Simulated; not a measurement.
SnO: computed property card

SnO:
```cif
data_O4Sn4
_chemical_formula_sum 'O4 Sn4'
_space_group_name_H-M_alt 'F-43m'
_space_group_IT_number 216
_space_group_name_Hall 'F -4 2 3'
_cell_length_a 5.37548
_cell_length_b 5.37548
_cell_length_c 5.37548
_cell_angle_alpha 90.000
_cell_angle_beta 90.000
_cell_angle_gamma 90.000
loop_
_atom_site_label
_atom_site_type_symbol
_atom_site_symmetry_multiplicity
_atom_site_Wyckoff_symbol
_atom_site_fract_x
_atom_site_fract_y
_atom_site_fract_z
_atom_site_occupancy
O1 O 4 d 0.75000 0.75000 0.75000 1
Sn1 Sn 4 a 0.00000 0.00000 0.00000 1
```
(The calculation used a cell of 2 atoms; values per cell refer to that cell.)

Space group F-43m (No. 216), zinc blende; conventional cell a = b = c = 5.3755 Å, α = β = γ = 90.00°.

Method: DFT-PBEsol with PAW potentials. Geometry: relaxed at this level of theory. Other levels are named where they apply.

Cell and energy:

| Property | Result |
|---|---|
| Volume per atom | 19.42 Å³ |
| Density | 5.76 g/cm³ |
| Formation energy from the elements (no fitted shifts) | -0.78 eV/atom |

Electronic structure:

| Quantity | Value |
|---|---|
| Electronic character | metallic (no gap) |
| Density of states at the Fermi level | 0.24 states/eV per atom (mean over ±0.08 eV) |
| Gap with spin–orbit coupling | none (metallic) |

Mechanics:

| Property | Value |
|---|---|
| Bulk modulus (Birch–Murnaghan fit) | 66.4 GPa |
| Pressure derivative B′ | 3.9 |
| Elastic constants (relaxed ions, GPa) | C11 = 68.0, C12 = 66.4, C44 = -38.8 |
| Mechanical stability | unstable (C has a negative eigenvalue) |

Phonons:

| Item | Result |
|---|---|
| Highest zone-centre frequency | 6.11 THz |
| Zone-centre stability | no imaginary mode at Γ |

The start of the workflow was typed in or built on a structure type; neither database checked (COD, Materials Project) lists it. It is not the phase usual at ambient conditions (space group No. 129). The cell was relaxed with PBEsol under the symmetry of its start. The volume moved by 16 % from the start of the relaxation. As this level gives no gap, shear constants depend on the k-mesh and smearing (Fermi–Dirac, 0.1 eV here). As this level gives no gap, phonon frequencies hold no LO–TO term and depend on the k-mesh and smearing (Fermi–Dirac, 0.1 eV here). The references are the lowest solids computed at this level, not always the standard phases (solids in place of the gases). Spin–orbit coupling is left out wherever it is not named.

Potentials: the earlier of the program's two PAW sets. The files were generated under PBE; for other functionals the program regenerates the frozen cores, and for LDA and PBEsol the local potential too.
